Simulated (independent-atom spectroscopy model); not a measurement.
**X-ray reflectivity of TiSi₂ / Al₂O₃**

Calculated: specular X-ray reflectivity by Parratt recursion with Névot-Croce roughness and Henke factors; no beam divergence or background; θ is the grazing angle of incidence, not 2θ. Photon energy 8047.8 eV; layers from the top.

```tsv
layer	density (g/cm³)	thickness (nm)	roughness of its top (nm)
TiSi₂	3.92	48.3	0.21
Al₂O₃	3.95	substrate	0.41
```

(θ (°), log₁₀ R): (0.070, -0.01), (0.090, -0.01), (0.110, -0.02), (0.130, -0.02), (0.150, -0.03), (0.170, -0.03), (0.190, -0.04), (0.210, -0.05), (0.230, -0.06), (0.250, -0.08), (0.270, -0.13), (0.290, -0.39), (0.310, -0.78), (0.330, -0.95), (0.350, -1.20), (0.370, -1.32), (0.390, -1.44), (0.410, -1.62), (0.430, -1.71), (0.450, -1.77), (0.470, -1.90), (0.490, -2.03), (0.510, -2.07), (0.530, -2.13), (0.550, -2.25), (0.570, -2.34), (0.590, -2.36), (0.610, -2.41), (0.630, -2.52), (0.650, -2.60), (0.670, -2.62), (0.690, -2.65), (0.710, -2.75), (0.730, -2.83), (0.750, -2.84), (0.770, -2.86), (0.790, -2.94), (0.810, -3.03), (0.830, -3.05), (0.850, -3.06), (0.870, -3.11), (0.890, -3.20), (0.910, -3.24), (0.930, -3.24), (0.950, -3.27), (0.970, -3.35), (0.990, -3.41), (1.010, -3.41), (1.030, -3.42), (1.050, -3.48)

The reflectivity stays below one half from 0.29° on. Away from its ends the grid shows no minima deeper than 0.02 in log₁₀ R, and log₁₀ R is -3.5 at 1.05°.
